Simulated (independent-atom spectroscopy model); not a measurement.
# X-ray fluorescence of LaZnSbO

Material: LaZnSbO, density 6.518 g/cm³ (from a DFT-relaxed cell). Simulated primary fluorescence of a thick homogeneous sample (Sherman equation, xraylib cascade cross sections); no secondary enhancement or detector response. Only a fixed set of main lines is modelled (Kα, Kβ; from Sc Lℓ, Lη, Lα, Lβ1-4,6,15, Lγ1-3; from Gd Mα and Mβ, which are rough), and Siegbahn partners within 80 eV are merged at their weighted mean. Lines under 1 keV or 0.3 % are left out.

Input settings:

```yaml
task: "xrf"
elements: ["La", "Zn", "Sb", "O"]
counts: [1, 1, 1, 1]
density: 6.518   # g/cm^3
photon_energy: 22.163   # keV
incidence_angle: 90   # deg
take_off_angle: 30   # deg
```

Conditions: 22.163 keV photons, incidence 90°, take-off 30° from the surface.

```tsv
energy (keV)	assignment	relative intensity	depth (μm)
3.604	Sb Lα1,2	3.4	1.5
3.844	Sb Lβ1	2.1	1.8
3.915	Sb Lβ3,4	1.9	1.9
4.101	Sb Lβ2,15	0.59	2.1
4.121	La Lℓ	0.38	2.1
4.649	La Lα1,2	6.8	1.5
5.042	La Lβ1	4.5	1.7
5.062	La Lβ4	1.2	1.7
5.143	La Lβ3	1.9	1.7
5.384	La Lβ2,15	1.4	2.0
5.792	La Lγ1	0.75	1.7
6.069	La Lγ2,3	0.66	1.6
8.631	Zn Kα1,2	100.0	3.6
9.572	Zn Kβ1,3	17.7	4.6
```

The depth is the 1/e sampling depth of each line in this geometry.

Problem. How do the shares of the listed intensity compare with the atomic fractions?

Solution. Zn: 82.3 % of the intensity, 25.0 % of the atoms; La: 12.2 % of the intensity, 25.0 % of the atoms; Sb: 5.5 % of the intensity, 25.0 % of the atoms. Excitation, fluorescence yield and absorption in the matrix differ from line to line. No peak is listed for O (not excited, outside the range or under the cut).
